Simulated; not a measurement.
Formation energies at 0 K from r²SCAN (plane waves, PAW), against the elements in the same set-up, with no fitted corrections:

| phase | ΔH_f (eV/atom) |
|---|---|
| Si3Mo5, I4/mcm (Si on 8h, Si on 4a, Mo on 16k, Mo on 4b) | -0.401 |
| SiMo3, A15 (Cr3Si type) | -0.334 |
| Si2Mo, MoSi2 or CaC2 type | -0.472 |

Problem. Is Si2Mo, MoSi2 or CaC2 type stable against these phases and the elements?

Solution. The lowest competing mixture is 0.53 Si3Mo5 + 0.47 Si (fractions of atoms) at -0.214 eV/atom, so it lies 258 meV/atom below it and is stable within this set. The full set behind this holds at least three quarters of the ordered compounds of these elements in the selection from the Crystallography Open Database that was checked; others could change the result.

Standing as an ambient phase not checked: Si3Mo5, I4/mcm (Si on 8h, Si on 4a, Mo on 16k, Mo on 4b). All cells were relaxed under the symmetry of their starts (and spin orders); stability against distortions was not tested throughout. Rows with no word on spin ran without spin polarisation. Scalar-relativistic: spin–orbit coupling is off unless named, which matters more the heavier the elements.

Potentials: the later of the program's two PAW sets.

Formation energies count from the lowest solids of the elements computed at the same level, not from gases.
